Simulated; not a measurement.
## How far is this Ti₂C from the hull?

Method: DFT PBE, scalar-relativistic, plane waves, PAW. All cells share a 420 eV cutoff and Γ-centred k meshes spaced at most about 0.3 Å⁻¹ (about 0.25 or finer for metals, 2π included). No spin polarisation.

Formation energies are uncorrected and refer to the elements' standard structures at the same level.

All energies are static (0 K, no zero-point motion). The reference form of C is held partly by dispersion forces, which this level lacks.

The competitors are the elements and 3 reference phases of this chemical system (from databases or known types: Ti2C, Ti8C5, TiC), relaxed at the same level; other known phases may be missing.

The candidate was reached from: ordered vacancies on the anion sites of rock salt.

Space group P4/mmm (No. 123). a = 3.057 Å, b = 3.057 Å, c = 4.199 Å, α = 90.00°, β = 90.00°, γ = 90.00°
```json
{"atom": "Ti", "site": "1a", "symmetry": "4/mmm", "x": "0.0000", "y": "0.0000", "z": "0.0000"}
{"atom": "Ti", "site": "1d", "symmetry": "4/mmm", "x": "0.5000", "y": "0.5000", "z": "0.5000"}
{"atom": "C", "site": "1b", "symmetry": "4/mmm", "x": "0.0000", "y": "0.0000", "z": "0.5000"}
```

Question: Is it stable, and against what?

Answer: Not the lowest form: another structure of the same formula lies lower. Its formation energy is -0.513 eV/atom. The lowest competing phase at this composition is this:

```csv
phase,space group,source,share of atoms,ΔE_f (eV/atom)
Ti2C,Fd-3m (No. 227),Materials Project,1.0000,-0.664
```

The candidate lies 151 meV/atom above this phase. The candidate matches no cell in the subsets of the Crystallography Open Database and the Materials Project at hand. It is metastable at best. Whether it is a true minimum wasn't tested by phonons.
